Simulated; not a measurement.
## TiSi₆Mo₂ and its competing phases

These are results of DFT PBE, scalar-relativistic, plane waves, PAW, not measurements. All cells share a 420 eV cutoff and Γ-centred k meshes spaced at most about 0.3 Å⁻¹ (about 0.25 or finer for metals, 2π included). No spin polarisation.

Formation energies are uncorrected and refer to the elements' standard structures at the same level.

These are static total energies at zero pressure.

The competitors are the elements and 14 reference phases of this chemical system (from databases or known types, among them Si2Mo, Si2Mo3, Si3Mo5, SiMo, SiMo3, Ti3Si, Ti5Si, Ti5Si3), relaxed at the same level; other known phases may be missing.

The candidate was reached from: Ti/Mo ordered on a cell of Si2Mo.

```cif
data_structure
_symmetry_space_group_name_H-M 'Fmmm'
_symmetry_Int_Tables_number 69
_cell_length_a 4.5722
_cell_length_b 7.9536
_cell_length_c 13.6482
_cell_angle_alpha 90.000
_cell_angle_beta 90.000
_cell_angle_gamma 90.000
_cell_volume 496.32
loop_
_atom_site_label
_atom_site_type_symbol
_atom_site_symmetry_multiplicity
_atom_site_Wyckoff_symbol
_atom_site_fract_x
_atom_site_fract_y
_atom_site_fract_z
_atom_site_occupancy
Ti1 Ti 4 a 0.00000 0.00000 0.00000 1
Si1 Si 8 h 0.00000 0.66779 0.00000 1
Si2 Si 16 m 0.50000 0.66590 0.83302 1
Mo1 Mo 8 i 0.50000 0.00000 0.83341 1
```

The lowest competing mixture at this composition:

```csv
phase,space group,source,share of atoms,ΔE_f (eV/atom)
Si2Mo,I4/mmm (No. 139),COD,0.6667,-0.494
TiSi2,Cmcm (No. 63),Materials Project,0.3333,-0.566
```

Q: What are the hull's energy here, the candidate's formation energy and its margin?

A: The hull lies at -0.518 eV/atom, the weighted sum of the last column. The candidate has -0.464 eV/atom, which is 54 meV/atom above it (55 meV/atom from unrounded values). The candidate matches no cell in the subsets of the Crystallography Open Database and the Materials Project at hand. It is metastable at best. Whether it is a true minimum wasn't tested by phonons.
